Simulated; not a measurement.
Unnamed-code input:

Unnamed-code input:
```yaml
crystal:
  lattice:
    - [-2.1068853279, 2.1068853279, 3.9756061579]
    - [2.1068853279, -2.1068853279, 3.9756061579]
    - [2.1068853279, 2.1068853279, -3.9756061579]
  atoms:
    - { symbol: Mo, position: [0.9892671412, 0.4892671412, 0.5] }
    - { symbol: Mo, position: [0.2392671412, 0.2392671412, 0.0] }
    - { symbol: Mo, position: [0.7607328588, 0.7607328588, 0.0] }
    - { symbol: Mo, position: [0.5107328588, 0.0107328588, 0.5] }
    - { symbol: N, position: [0.25, 0.75, 0.5] }
    - { symbol: N, position: [0.5, 0.5, 0.0] }
kpoints:
  mp_grid: { grid: [14, 14, 14] }
  band_path:
    path:
      - [[0.0, 0.0, 0.0], [0.0, 0.0, 0.5], [0.25, 0.25, 0.25], [0.0, 0.5, 0.0], [0.0, 0.0, 0.0], [0.5, 0.5, -0.5], [0.3202126067, 0.6797873933, -0.3202126067]]  # Γ-X-P-N-Γ-M-S
      - [[-0.3202126067, 0.3202126067, 0.3202126067], [0.0, 0.0, 0.0]]  # S_0-Γ
      - [[0.0, 0.0, 0.5], [-0.1404252134, 0.1404252134, 0.5]]  # X-R
      - [[0.5, 0.5, -0.1404252134], [0.5, 0.5, -0.5]]  # G-M
    npoints: 12
basis: { xc_grid: 2 }
hamiltonian:
  xc: pbesol
  pseudopotentials: { paw: { folder: ./paw }, kind: paw }
scf:
  n_extra_bands: 12
  convergence: { dr2_threshold: 0.0000000001 }
  occupations: { method: gaussian, width: 0.05 }
checkpoint: { write: metal.run }
output:
  forces: true
  stress: true
  eigenvalues: true
  cutoff_correction: 700 eV
  dos:
    e_range: [-15.0, 12.0]
    de: 0.05
    nscf_kmesh: { grid: [21, 21, 21] }
    projected: { site_lists: { cell: [Mo, N] } }
```

Output (shortened):

```
Pseudopotentials: kind: paw
Pseudopotential: Mo, paw, valence charge 14
Pseudopotential: N, paw, valence charge 5
Functional definition: PBEsol
Crystal: 6 atoms, lattice volume = 70.590 Å³
Basis set: ecut = 420 eV, 1353 PW (Γ), exchange–correlation on 72×72×72 points (8 copies of the dense FFT grid, shifted against one another)
Bands: 45, of which v1, the nominal top of the filled ones, is band 33 counted from 1 (32 counted from 0)
Symmetry: 16 space group operations
Space group: I41/amd (ITA 141), of the structure as read, at distance tolerance 4.1e-5 Å
k-points: 244 of 2744
PAW frozen core: Mo, regenerated for the run's functional, and the local potential with it
PAW frozen core: N, regenerated for the run's functional, and the local potential with it
Initial density: superposition of atomic densities (chi_scale 0.1, normalization cell, long waves kept (reshape's long-wave potential 0.00 eV rms))
Initial wavefunctions: pseudopotential atomic-orbital guess
Eigensolver: davidson
Functional: x = pbesol(κ = 0.804, μ = 0.12345679012345678), c = pbesol(β = 0.046)
SCF iter   1: F=—  HF=-20352.963408 eV  |F-HF|=—  |Δ(HF+E_count)|=         —  Δρ=1.20e-1  dr2=1.15e1  ethr=3.10e-3  ⟨swp⟩=5.5  Hψ=41396  notcnv=0  defer=170
all-band conjugate gradients solve this SCF's bands
preconditioner: auto → Kerker (q_TF=auto, 2.698 Å⁻¹)
SCF iter   2: F=—  HF=-20350.413022 eV  |F-HF|=—  |Δ(HF+E_count)|=    2.55e0  Δρ=6.44e-2  dr2=3.25e0  ethr=3.10e-3  ⟨swp⟩=2.5  Hψ=20302  notcnv=0  defer=916
SCF iter   3: F=—  HF=-20349.416303 eV  |F-HF|=—  |Δ(HF+E_count)|=   9.97e-1  Δρ=9.25e-3  dr2=3.90e-2  ethr=3.10e-3  ⟨swp⟩=2.8  Hψ=18965  notcnv=0  defer=916
SCF iter   4: F=—  HF=-20349.412039 eV  |F-HF|=—  |Δ(HF+E_count)|=   4.26e-3  Δρ=1.81e-3  dr2=2.66e-3  ethr=5.91e-5  ⟨swp⟩=2.3  Hψ=17364  notcnv=0  defer=836
SCF iter   5: F=—  HF=-20349.411337 eV  |F-HF|=—  |Δ(HF+E_count)|=   7.02e-4  Δρ=5.53e-4  dr2=2.81e-4  ethr=4.03e-6  ⟨swp⟩=2.0  Hψ=14301  notcnv=0  defer=836
SCF iter   6: F=—  HF=-20349.411276 eV  |F-HF|=—  |Δ(HF+E_count)|=   6.13e-5  Δρ=8.91e-5  dr2=8.75e-6  ethr=4.25e-7  ⟨swp⟩=2.2  Hψ=13559  notcnv=0  defer=836
SCF iter   7: F=—  HF=-20349.411273 eV  |F-HF|=—  |Δ(HF+E_count)|=   2.37e-6  Δρ=1.93e-5  dr2=3.31e-7  ethr=1.33e-8  ⟨swp⟩=2.1  Hψ=13855  notcnv=0  defer=836
SCF iter   8: F=—  HF=-20349.411273 eV  |F-HF|=—  |Δ(HF+E_count)|=   1.48e-7  Δρ=2.74e-6  dr2=5.18e-9  ethr=5.01e-10  ⟨swp⟩=2.3  Hψ=15427  notcnv=0  defer=836
SCF iter   9: F=-20349.411273 eV  HF=-20349.411273 eV  |F-HF|=1.09e-11  |Δ(HF+E_count)|=  3.64e-11  Δρ=4.55e-7  dr2=8.96e-11  ethr=1.00e-12  ⟨swp⟩=9.2  Hψ=53403  notcnv=0
SCF 1 converged in 9 iterations: F = -20349.411273 eV  dr2 = 8.96e-11
NSCF: frozen V_eff on 112 k-points
NSCF: frozen V_eff on 726 k-points
SCF converged after 9 iterations
Free energy (F): -20349.411273 eV
Harris-Foulkes:  -20349.411273 eV  (|F-HF|=1.09e-11)
Internal energy: -20349.405894 eV  (E = F + TS)
E sigma→0 (E₀):  -20349.408584 eV
Entropy (-TS):   -0.005379 eV (-0.897 meV/atom)
Estimated correction to a cutoff of 700 eV: -0.008462 eV
Fermi energy:    21.333879 eV
--- Per-component energies (eV) ---
  E_band       = -137.077033
  E_kinetic    = 1953.357831
  E_local      = -3265.044279  (includes V_loc(G=0)·N_el)
  E_nonlocal   = 670.504646
  E_hartree    = 1108.659615
  E_xc         = -820.951745
  E_vxc        = -1030.039562  (∫ρ·V_xc dr)
  E_paw        = -12863.369424  (= ΣΔE_a)
  E_vpaw       = -683.177138  (= ΣTr[D̂ρ^β])
  E_aug_tail   = 0.002031  (compensation charges beyond the density's cutoff)
  E_ewald      = -7133.457967
  E_core_change = 0.893397  (= ΣΔE_core)
  E_smearing   = -0.005379  (= −TS)
  E_closure    = 0.000000  (closes the sum)
  Σ components = -20349.411273   (vs F -20349.411273, Δ=0.00e0)
  [band-id]    e_kinetic+e_local+e_nonlocal+2·e_hartree+e_vxc+e_vpaw+e_augmentation_tail = -137.077241   (vs E_band -137.077033, Δ=-2.07e-4)
--- Forces (eV/Å), atoms counted from 1 ---
  atom   1  Mo     0.00000000     0.00000000    -0.00024687
  atom   2  Mo     0.00000000     0.00000000    -0.00024687
  atom   3  Mo     0.00000000     0.00000000     0.00024687
  atom   4  Mo     0.00000000     0.00000000     0.00024687
  atom   5  N      0.00000000     0.00000000     0.00000000
  atom   6  N      0.00000000     0.00000000     0.00000000
  max |Σ_I F_I| component: 3.12e-17 eV/Å
--- Stress (GPa, compression-positive) ---
       -0.000579       0.000000       0.000000
        0.000000      -0.000579       0.000000
        0.000000       0.000000       0.002696
  P = ⅓ Tr σ = 0.0005 GPa (0.005 kbar)
  The stress holds the Pulay correction. Without it, at fixed plane waves, as pw.x and ABINIT print it: P = -0.1680 GPa
  The stress includes an estimate of the error left by incomplete SCF convergence (largest component 0.0002 GPa).
--- Band table (eV; the first three rows and the last of 244) ---
  k-point 0: bands = ["-40.3441", "-40.1367", "-40.1270", "-40.0921", "-14.9391", "-14.6727", "-14.6727", "-14.6674", "-14.6674", "-14.4124", "-14.3951", "-14.2346", "-14.2346", "-13.9579", "-13.7570", "-13.7570", "3.6852", "4.2424", "14.3008", "15.3063", "15.3063", "15.5820", "15.7823", "15.8924", "15.8924", "15.9777", "16.6964", "19.1134", "19.1134", "19.8124", "20.3906", "20.3906", "20.7245", "20.7245", "20.9558", "21.6228", "23.0909", "23.8054", "23.8262", "23.9665", "24.2625", "24.2625", "24.6081", "25.3771", "25.8094"]
  k-point 1: bands = ["-40.3389", "-40.1386", "-40.1292", "-40.0931", "-14.9269", "-14.7150", "-14.7119", "-14.6544", "-14.6454", "-14.3986", "-14.3776", "-14.2221", "-14.2164", "-13.9680", "-13.7815", "-13.7582", "3.7587", "4.3031", "14.2413", "14.9508", "15.1021", "15.7019", "15.7185", "15.7672", "15.9010", "16.2179", "16.7887", "19.0577", "19.1673", "19.6496", "20.0163", "20.5259", "20.5521", "20.7265", "21.4887", "21.8308", "23.2116", "23.4264", "23.7030", "23.8476", "24.1884", "24.5650", "24.7479", "25.4582", "25.9125"]
  k-point 2: bands = ["-40.3238", "-40.1442", "-40.1355", "-40.0964", "-14.8901", "-14.8120", "-14.8002", "-14.6037", "-14.5847", "-14.4310", "-14.3220", "-14.1857", "-14.1634", "-13.9977", "-13.8444", "-13.7617", "3.9694", "4.4764", "14.0691", "14.3716", "14.7251", "15.2210", "15.4485", "15.6792", "16.1826", "16.6300", "17.1183", "18.9182", "19.3272", "19.4212", "19.6038", "20.2472", "20.7801", "20.8988", "22.1869", "22.2115", "22.4026", "23.2753", "23.6687", "23.9799", "24.2716", "24.5690", "25.2364", "25.6283", "26.2189"]
  k-point 243: bands = ["-40.2242", "-40.2242", "-40.1270", "-40.1270", "-14.9491", "-14.9491", "-14.5025", "-14.5025", "-14.4501", "-14.4501", "-14.3582", "-14.3582", "-14.0835", "-14.0835", "-13.8386", "-13.8386", "4.0224", "4.0224", "14.6343", "14.6343", "15.4898", "15.4898", "16.2171", "16.2171", "16.2390", "16.2390", "17.1935", "17.1935", "17.5315", "17.5315", "21.3108", "21.3108", "21.4825", "21.4825", "21.9184", "21.9184", "23.1159", "23.1159", "23.9156", "23.9156", "24.5478", "24.5478", "24.8640", "24.8640", "26.2313"]
  band table: 45 of 45 bands, residual norms ≤ 1.0e-3 eV
```

Cost: about 2.8 core-minutes (a rough figure) on shared cores.

Space group I4_1/amd (anti-anatase). The first step of the workflow began from a Materials Project structure, measured or hypothetical; the Crystallography Open Database files this formula in space group No. 141, but the cells were not matched. Whether it is the stable phase at ambient conditions was not checked. Symmetry was held in the PBEsol relaxation; of distortions, only those at the zone centre were tested, and one mode there is weakly imaginary (39i cm⁻¹). The run is not spin-polarised. Spin–orbit coupling is left out wherever it is not named.

Potentials: the earlier of the program's two PAW sets. The files were generated under PBE; for other functionals the program regenerates the frozen cores, and for LDA and PBEsol the local potential too.

The unnamed code is a plane-wave DFT program.
